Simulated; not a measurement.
CeAs:
```cif
data_AsCe
_chemical_formula_sum 'Ce1 As1'
_space_group_name_H-M_alt 'P 1'
_space_group_IT_number 1
_cell_length_a 4.15663
_cell_length_b 4.15663
_cell_length_c 4.15663
_cell_angle_alpha 60.000
_cell_angle_beta 60.000
_cell_angle_gamma 60.000
loop_
_space_group_symop_operation_xyz
  'x, y, z'
loop_
_atom_site_label
_atom_site_type_symbol
_atom_site_fract_x
_atom_site_fract_y
_atom_site_fract_z
_atom_site_occupancy
Ce1 Ce 0.00000 0.00000 0.00000 1
As1 As 0.50000 0.50000 0.50000 1
```
Starting moments (μB, in the order of the atoms Ce As): 0.6 0.0.

Relaxed with PBEsol.

**Question.** Which orbitals make up the states near the Fermi level in PBEsol (plane waves, PAW)?

**Answer.** Within 0.5 eV of the Fermi level: Ce 4f 92 %, Ce 5d 6 %. Projections are on Löwdin-orthogonalised atomic valence shells; empty p or d shells of many metals are not among them.

**Question.** Tabulate the density of states.

**Answer.** States/eV per cell of 2 atoms, in 0.25 eV bins, energy from the Fermi level.

| E (eV) | total | Ce 4f | As 4p | Ce 5d |
|---|---|---|---|---|
| -7.85 | 0.00 | 0.00 | 0.00 | 0.00 |
| -7.60 | 0.00 | 0.00 | 0.00 | 0.00 |
| -7.35 | 0.00 | 0.00 | 0.00 | 0.00 |
| -7.10 | 0.00 | 0.00 | 0.00 | 0.00 |
| -6.85 | 0.00 | 0.00 | 0.00 | 0.00 |
| -6.60 | 0.00 | 0.00 | 0.00 | 0.00 |
| -6.35 | 0.00 | 0.00 | 0.00 | 0.00 |
| -6.10 | 0.00 | 0.00 | 0.00 | 0.00 |
| -5.85 | 0.00 | 0.00 | 0.00 | 0.00 |
| -5.60 | 0.00 | 0.00 | 0.00 | 0.00 |
| -5.35 | 0.00 | 0.00 | 0.00 | 0.00 |
| -5.10 | 0.00 | 0.00 | 0.00 | 0.00 |
| -4.85 | 0.00 | 0.00 | 0.00 | 0.00 |
| -4.60 | 0.00 | 0.00 | 0.00 | 0.00 |
| -4.35 | 0.00 | 0.00 | 0.00 | 0.00 |
| -4.10 | 0.11 | 0.00 | 0.05 | 0.04 |
| -3.85 | 0.42 | 0.00 | 0.21 | 0.13 |
| -3.60 | 0.86 | 0.01 | 0.45 | 0.25 |
| -3.35 | 1.43 | 0.03 | 0.77 | 0.39 |
| -3.10 | 1.55 | 0.04 | 0.86 | 0.40 |
| -2.85 | 1.33 | 0.04 | 0.77 | 0.32 |
| -2.60 | 1.09 | 0.04 | 0.63 | 0.29 |
| -2.35 | 3.05 | 0.08 | 1.71 | 1.15 |
| -2.10 | 3.81 | 0.15 | 2.24 | 1.27 |
| -1.85 | 5.15 | 0.24 | 3.10 | 1.54 |
| -1.60 | 2.61 | 0.30 | 1.42 | 0.79 |
| -1.35 | 1.79 | 0.37 | 0.95 | 0.42 |
| -1.10 | 0.77 | 0.23 | 0.41 | 0.10 |
| -0.85 | 0.10 | 0.03 | 0.03 | 0.04 |
| -0.60 | 0.31 | 0.10 | 0.04 | 0.17 |
| -0.35 | 0.84 | 0.41 | 0.05 | 0.36 |
| -0.10 | 3.35 | 2.66 | 0.05 | 0.59 |
| 0.15 | 15.89 | 15.17 | 0.04 | 0.61 |
| 0.40 | 16.22 | 15.38 | 0.08 | 0.66 |
| 0.65 | 15.76 | 15.19 | 0.14 | 0.40 |
| 0.90 | 3.10 | 2.55 | 0.14 | 0.39 |
| 1.15 | 1.01 | 0.57 | 0.16 | 0.26 |

Space group Fm-3m (rock salt). The workflow started from an entry of the Crystallography Open Database (COD). Whether it is the stable phase at ambient conditions was not checked. The cell was relaxed with PBEsol under the symmetry of its start; its stability against distortions is not shown here. The final state is ferromagnetic, chosen from 3 collinear starts compared on coarse meshes (ties went to the first, and starts can fall back to one state), not a proven ground state. The 4f shell is in the valence, and the state reached may lie above the lowest one. No Hubbard U is applied. Scalar-relativistic: spin–orbit coupling is off unless named, which matters more the heavier the elements.

Potentials: the later of the program's two PAW sets.
